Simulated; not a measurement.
RbLuO2:
```
CELL_PARAMETERS angstrom
      1.70007     0.98154     6.48765
     -1.70007     0.98154     6.48765
      0.00000    -1.96307     6.48765
ATOMIC_POSITIONS crystal
  Rb 0.00000 0.00000 0.00000
  Lu 0.50000 0.50000 0.50000
  O  0.77539 0.77539 0.77539
  O  0.22461 0.22461 0.22461
```

Relaxed with r²SCAN. Special points in fractions of this cell's reciprocal vectors: Γ (0.000, 0.000, 0.000); T (0.500, 0.500, 0.500); H2 (0.818, 0.182, 0.500); H0 (0.500, -0.182, 0.182); L (0.500, 0.000, 0.000); S0 (0.341, -0.341, 0.000); S2 (0.659, 0.000, 0.341); F (0.500, 0.000, 0.500).

List the band energies nearest the valence-band maximum at these points for r²SCAN in a plane-wave PAW code.

In eV from the valence-band maximum; about four levels below and three above (degenerate sets whole), none deeper than 8.9 eV; points with the same levels are listed once.

| k | below | above |
|---|---|---|
| Γ | -1.62 -0.09 0.00 0.00 | 4.08 5.62 6.83 6.83 |
| T | -1.62 -0.58 -0.06 -0.06 | 4.76 5.93 7.05 7.05 |
| H2 | -1.50 -1.14 -1.11 -0.78 | 5.66 7.07 7.57 |
| L | -1.59 -1.34 -0.68 -0.59 | 4.81 5.33 7.74 |
| S0 | -1.51 -1.14 -1.12 -0.76 | 5.70 7.18 7.31 |
| F | -1.69 -1.69 -1.37 -0.49 -0.33 | 3.79 6.64 7.32 |

Space group R-3m. The workflow started from a Materials Project entry (that database holds measured and hypothetical structures alike); the Crystallography Open Database files this formula in space group No. 166, but the cells were not matched. Its standing as an ambient phase is unchecked. The r²SCAN relaxation kept the symmetry of its start; whether a distortion lowers the energy is not shown. Scalar-relativistic: spin–orbit coupling is off unless named, which matters more the heavier the elements.

Potentials: the later of the program's two PAW sets.
